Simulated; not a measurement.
# MoS2 with phosphorus replacing Mo: do the settings matter for the field gradients?

This input was run with an electronic-structure code:

```yaml
crystal:
  lattice:
    - [9.507, 0.0, 0.0]
    - [-4.7535, 8.2333035138, 0.0]
    - [0.0, 0.0, 12.324]
  atoms:
    - { symbol: P, position: [0.1111111111, 0.2222222222, 0.25] }
    - { symbol: Mo, position: [0.1111111111, 0.5555555556, 0.25] }
    - { symbol: Mo, position: [0.1111111111, 0.8888888889, 0.25] }
    - { symbol: Mo, position: [0.4444444444, 0.2222222222, 0.25] }
    - { symbol: Mo, position: [0.4444444444, 0.5555555556, 0.25] }
    - { symbol: Mo, position: [0.4444444444, 0.8888888889, 0.25] }
    - { symbol: Mo, position: [0.7777777778, 0.2222222222, 0.25] }
    - { symbol: Mo, position: [0.7777777778, 0.5555555556, 0.25] }
    - { symbol: Mo, position: [0.7777777778, 0.8888888889, 0.25] }
    - { symbol: Mo, position: [0.2222222222, 0.1111111111, 0.75] }
    - { symbol: Mo, position: [0.2222222222, 0.4444444444, 0.75] }
    - { symbol: Mo, position: [0.2222222222, 0.7777777778, 0.75] }
    - { symbol: Mo, position: [0.5555555556, 0.1111111111, 0.75] }
    - { symbol: Mo, position: [0.5555555556, 0.4444444444, 0.75] }
    - { symbol: Mo, position: [0.5555555556, 0.7777777778, 0.75] }
    - { symbol: Mo, position: [0.8888888889, 0.1111111111, 0.75] }
    - { symbol: Mo, position: [0.8888888889, 0.4444444444, 0.75] }
    - { symbol: Mo, position: [0.8888888889, 0.7777777778, 0.75] }
    - { symbol: S, position: [0.1111111111, 0.2222222222, 0.623] }
    - { symbol: S, position: [0.1111111111, 0.5555555556, 0.623] }
    - { symbol: S, position: [0.1111111111, 0.8888888889, 0.623] }
    - { symbol: S, position: [0.4444444444, 0.2222222222, 0.623] }
    - { symbol: S, position: [0.4444444444, 0.5555555556, 0.623] }
    - { symbol: S, position: [0.4444444444, 0.8888888889, 0.623] }
    - { symbol: S, position: [0.7777777778, 0.2222222222, 0.623] }
    - { symbol: S, position: [0.7777777778, 0.5555555556, 0.623] }
    - { symbol: S, position: [0.7777777778, 0.8888888889, 0.623] }
    - { symbol: S, position: [0.2222222222, 0.1111111111, 0.123] }
    - { symbol: S, position: [0.2222222222, 0.4444444444, 0.123] }
    - { symbol: S, position: [0.2222222222, 0.7777777778, 0.123] }
    - { symbol: S, position: [0.5555555556, 0.1111111111, 0.123] }
    - { symbol: S, position: [0.5555555556, 0.4444444444, 0.123] }
    - { symbol: S, position: [0.5555555556, 0.7777777778, 0.123] }
    - { symbol: S, position: [0.8888888889, 0.1111111111, 0.123] }
    - { symbol: S, position: [0.8888888889, 0.4444444444, 0.123] }
    - { symbol: S, position: [0.8888888889, 0.7777777778, 0.123] }
    - { symbol: S, position: [0.1111111111, 0.2222222222, 0.877] }
    - { symbol: S, position: [0.1111111111, 0.5555555556, 0.877] }
    - { symbol: S, position: [0.1111111111, 0.8888888889, 0.877] }
    - { symbol: S, position: [0.4444444444, 0.2222222222, 0.877] }
    - { symbol: S, position: [0.4444444444, 0.5555555556, 0.877] }
    - { symbol: S, position: [0.4444444444, 0.8888888889, 0.877] }
    - { symbol: S, position: [0.7777777778, 0.2222222222, 0.877] }
    - { symbol: S, position: [0.7777777778, 0.5555555556, 0.877] }
    - { symbol: S, position: [0.7777777778, 0.8888888889, 0.877] }
    - { symbol: S, position: [0.2222222222, 0.1111111111, 0.377] }
    - { symbol: S, position: [0.2222222222, 0.4444444444, 0.377] }
    - { symbol: S, position: [0.2222222222, 0.7777777778, 0.377] }
    - { symbol: S, position: [0.5555555556, 0.1111111111, 0.377] }
    - { symbol: S, position: [0.5555555556, 0.4444444444, 0.377] }
    - { symbol: S, position: [0.5555555556, 0.7777777778, 0.377] }
    - { symbol: S, position: [0.8888888889, 0.1111111111, 0.377] }
    - { symbol: S, position: [0.8888888889, 0.4444444444, 0.377] }
    - { symbol: S, position: [0.8888888889, 0.7777777778, 0.377] }
total_charge: 1
kpoints:
  mp_grid: { grid: [3, 3, 2] }
scf:
  occupations: { method: cold, width: 0.01 }
hamiltonian:
  xc: pbe
  pseudopotentials: { kind: paw }
output:
  forces: true
  stress: true
  populations: true
  efg:
    quadrupole_moments_barn: { Mo: -0.022, S: -0.0694 }
    contact_densities: true
```

```sh
dft run input.yaml --threads 4 --pin off --max-ram 8192MiB --backend cpu --events-out ev --progress --plain --runs-dir out
```

It converged. Of its output the block on the nuclei alone is shown, without the SCF iterations, energies, forces and stress (one atom of each set):

```
--- PAW observables at the nuclei: V_zz in 10²¹ V/m², potentials from the cell's mean, atoms counted from 1 ---
  atom   1  P  V_zz =    -1.298701   η = 0.0000   by run symmetry: allowed
            electrostatic potential = -1494.723753 V   contact ρ = 16038.280747 e/Å³
  atom   2  Mo V_zz =    -8.761253   η = 0.2754   by run symmetry: allowed   C_q = +4.6606 MHz
            electrostatic potential = -6350.777055 V   contact ρ = 595255.355072 e/Å³
  atom   6  Mo V_zz =    -8.391410   η = 0.0000   by run symmetry: allowed   C_q = +4.4639 MHz
            electrostatic potential = -6350.771897 V   contact ρ = 595255.038657 e/Å³
  atom   8  Mo V_zz =    -8.642027   η = 0.0000   by run symmetry: allowed   C_q = +4.5972 MHz
            electrostatic potential = -6350.744522 V   contact ρ = 595254.963164 e/Å³
  atom  10  Mo V_zz =    -7.285785   η = 0.0056   by run symmetry: allowed   C_q = +3.8757 MHz
            electrostatic potential = -6350.943805 V   contact ρ = 595254.715217 e/Å³
  atom  12  Mo V_zz =    -7.179109   η = 0.0095   by run symmetry: allowed   C_q = +3.8190 MHz
            electrostatic potential = -6350.938929 V   contact ρ = 595254.644953 e/Å³
  atom  14  Mo V_zz =    -7.055884   η = 0.0065   by run symmetry: allowed   C_q = +3.7534 MHz
            electrostatic potential = -6350.932453 V   contact ρ = 595254.613777 e/Å³
  atom  19  S  V_zz =    -5.183157   η = 0.0000   by run symmetry: allowed   C_q = +8.6978 MHz
            electrostatic potential = -1636.536029 V   contact ρ = 19771.536496 e/Å³
  atom  20  S  V_zz =    -4.906266   η = 0.0074   by run symmetry: allowed   C_q = +8.2331 MHz
            electrostatic potential = -1636.504554 V   contact ρ = 19771.428115 e/Å³
  atom  24  S  V_zz =    -4.901045   η = 0.0000   by run symmetry: allowed   C_q = +8.2244 MHz
            electrostatic potential = -1636.506279 V   contact ρ = 19771.466809 e/Å³
  atom  26  S  V_zz =    -4.878292   η = 0.0000   by run symmetry: allowed   C_q = +8.1862 MHz
            electrostatic potential = -1636.498597 V   contact ρ = 19771.413637 e/Å³
  atom  28  S  V_zz =    -4.765251   η = 0.9210   by run symmetry: allowed   C_q = +7.9965 MHz
            electrostatic potential = -1636.363532 V   contact ρ = 19773.068036 e/Å³
  atom  30  S  V_zz =    -4.696057   η = 0.1474   by run symmetry: allowed   C_q = +7.8804 MHz
            electrostatic potential = -1636.343898 V   contact ρ = 19771.877828 e/Å³
  atom  32  S  V_zz =    -5.556905   η = 0.0158   by run symmetry: allowed   C_q = +9.3250 MHz
            electrostatic potential = -1636.280763 V   contact ρ = 19771.788606 e/Å³
```

(1) Can these gradients be trusted, and how do they compare with a run on standard settings?

## Answers

(1) They agree with the standard run. Against the standard input the change is `scf.occupations.method`: fermi_dirac → cold. A site carries the number of its first atom; V_zz in 10²¹ V/m².

```csv
site,V_zz standard,η standard,V_zz here,η here
P,-1.29,0.00,-1.30,0.00
Mo2,-8.75,0.27,-8.76,0.28
Mo6,-8.34,0.00,-8.39,0.00
Mo8,-8.62,0.00,-8.64,0.00
Mo10,-7.27,0.01,-7.29,0.01
Mo12,-7.17,0.01,-7.18,0.01
Mo14,-7.05,0.01,-7.06,0.01
S19,-5.18,0.00,-5.18,0.00
S24,-4.90,0.00,-4.90,0.00
S28,-4.75,0.92,-4.77,0.92
S30,-4.70,0.15,-4.70,0.15
S32,-5.54,0.01,-5.56,0.02
```

The largest change of V_zz is on Mo6, from -8.34 to -8.39. In per cent, |V_zz| changes by 0 to +1 on Mo, 0 on S (all sites that start above 2). The table leaves out 2 of the 14 sites, with |V_zz| up to 4.91; their tensors move by 0.01 at most along any direction. The statements above cover all sites. SCF iterations: 12 and 18.

On the reference run: The run isn't spin-polarised, and a state with spin may lie lower. The defect repeats with the cell of 54 atoms, so it feels its images: sites between two images don't show the values beside a lone defect, and zeros or small values of η there can come from the images' arrangement. Mo and S carry a gradient in the pure host already, so the values there aren't the defect's effect alone. A uniform background compensates the cell's charge. The defect cell has no gap above 0.1 eV on its mesh, so the values can hang on the smearing and the k-mesh. Without spin–orbit coupling (the program notes it for Mo) the gradients can shift by some per cent, and by up to a factor of two, as the program warns. The neighbours have not yet relaxed around the defect (largest force 0.85 eV/Å), so a real crystal will differ.

Cost: of two timed runs behind this (inputs of 54 atoms), the shorter needed 1.8 min of wall time and the longer 2.2 min, on 4 threads of Arm Neoverse V1. The machines were shared, and the program was a development build.
